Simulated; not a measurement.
LiC₆:
```
CELL_PARAMETERS angstrom
      1.25307    -6.48245     0.00000
      1.25307     6.48245     0.00000
      0.00000     0.00000     3.64816
ATOMIC_POSITIONS crystal
  C  0.94318 0.05682 0.00000
  C  0.38722 0.61278 0.00000
  C  0.61278 0.38722 0.00000
  C  0.05682 0.94318 0.00000
  C  0.27711 0.72289 0.00000
  C  0.72289 0.27711 0.00000
  Li 0.50000 0.50000 0.50000
```

This is the PBE-relaxed structure.

All from DFT-PBE with PAW potentials, unless another level is named. Give the electronic character.

metallic (no gap).

Predict the formation energy from the elements (no fitted shifts).

0.039 eV/atom.

What about the density of states at the Fermi level?

0.16 states/eV per atom (mean over ±0.08 eV).

Space group Cmmm. The start of the workflow was typed in or built on a structure type; neither database checked (COD, Materials Project) lists it. Whether it is the stable phase at ambient conditions was not checked. The PBE relaxation kept the symmetry of its start; its stability against distortions is not shown here. The references are the lowest solids computed at this level, not always the standard phases.

Potentials: the later of the program's two PAW sets.
